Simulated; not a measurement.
KNbO₃ (tetragonal-perovskite type, space group P4mm)

```xyz
5
Lattice="3.9696 0.0000 0.0000 0.0000 3.9696 0.0000 0.0000 0.0000 4.0663" Properties=species:S:1:pos:R:3 pbc="T T T"
Nb     1.9848     1.9848     1.8236
K      0.0000     0.0000     3.7962
O      1.9848     1.9848     3.6835
O      1.9848     0.0000     1.6633
O      0.0000     1.9848     1.6633
```

The slice is a (010) plane (indices of the conventional cell) through the point (0.000, 0.500, 0.409) (fractional), spanned by u = [100] and v = [001] in vectors of this cell: u (3.97 Å) and v (4.07 Å, at 90° to u). It covers one period; positions are fractions (u, v).

All values below come from PBEsol (plane waves to 420 eV, PAW, scalar-relativistic). k mesh 8×8×8. Inside the PAW spheres the values are not all-electron values, and peaks at nuclei hang on which shells count as valence. KNbO3 is run without spin polarisation. KNbO3 was relaxed with its symmetry unable to fall. This is a high-temperature form of KNbO3.

Three fields on this plane, each scaled to ten steps between its own extremes (0 low, 9 high; the total valence density on a logarithmic scale, the potential cut 8 eV below its top; x marks points blanked near nuclei; v = 0 in the bottom row):

Map A
```
|xxxxx889xxxxxxxx988xxxx|
|xxxxx878xxxxxxxx878xxxx|
|xxxx87678xxxxxx87678xxx|
|xxx766567899998765667xx|
|77765545567777655455677|
|55554444567777654444555|
|44333345677887765433334|
|2222334678xxxx876433222|
|11122456xxxxxxxx6542211|
|00112457xxxxxxxx7542110|
|0001346xxxxxxxxxx643100|
|0001346xxxxxxxxxx643100|
|0001346xxxxxxxxxx643100|
|00123468xxxxxxxx8643210|
|11123457xxxxxxxx7543211|
|222334568xxxxxx86543322|
|44444456789999876544444|
|65554456789999876544555|
|7776656789xxxx987656677|
|xxx87678xxxxxxxx87678xx|
|xxxx8779xxxxxxxx9778xxx|
|xxxxx88xxxxxxxxxx88xxxx|
|xxxxx88xxxxxxxxxx88xxxx|
|xxxxx88xxxxxxxxxx88xxxx|
```

Map B
```
|xxxxx525xxxxxxxx525xxxx|
|xxxxx523xxxxxxxx325xxxx|
|xxxx94125xxxxxx52149xxx|
|xxx973112467764211379xx|
|99975210112222110125799|
|77642101122222211012467|
|44210012467777642100124|
|1100012589xxxx985210001|
|00000258xxxxxxxx8520000|
|00001379xxxxxxxx9731000|
|0000158xxxxxxxxxx851000|
|0000258xxxxxxxxxx852000|
|0000258xxxxxxxxxx852000|
|00001479xxxxxxxx9741000|
|00001368xxxxxxxx8631000|
|110001367xxxxxx76310001|
|44211112344444432111124|
|77642111233443321112467|
|9997411246xxxx642114799|
|xxx96213xxxxxxxx31269xx|
|xxxx7325xxxxxxxx5237xxx|
|xxxxx32xxxxxxxxxx23xxxx|
|xxxxx43xxxxxxxxxx34xxxx|
|xxxxx53xxxxxxxxxx35xxxx|
```

Map C
```
|xxxxx000xxxxxxxx000xxxx|
|xxxxx000xxxxxxxx000xxxx|
|xxxx41000xxxxxx00014xxx|
|xxx654100000000001456xx|
|78777641000000001467778|
|89998764200000024678999|
|99999876532222356789999|
|9999998764xxxx467899999|
|99999997xxxxxxxx7999999|
|99999987xxxxxxxx7899999|
|9999998xxxxxxxxxx899999|
|9999998xxxxxxxxxx899999|
|9999998xxxxxxxxxx899999|
|99999986xxxxxxxx6899999|
|99999876xxxxxxxx6789999|
|999987642xxxxxx24678999|
|99987642000000002467899|
|88886410000000000146888|
|7776520000xxxx000025677|
|xxx53000xxxxxxxx00035xx|
|xxxx2000xxxxxxxx0002xxx|
|xxxxx00xxxxxxxxxx00xxxx|
|xxxxx00xxxxxxxxxx00xxxx|
|xxxxx00xxxxxxxxxx00xxxx|
```

### Question
Assign the maps to these fields: electron localisation function (ELF); valence electron density; electrostatic potential energy of an electron, from the cell's mean.

### Answer
A is the valence electron density; B is the electron localisation function (ELF); C is the electrostatic potential energy of an electron, from the cell's mean.
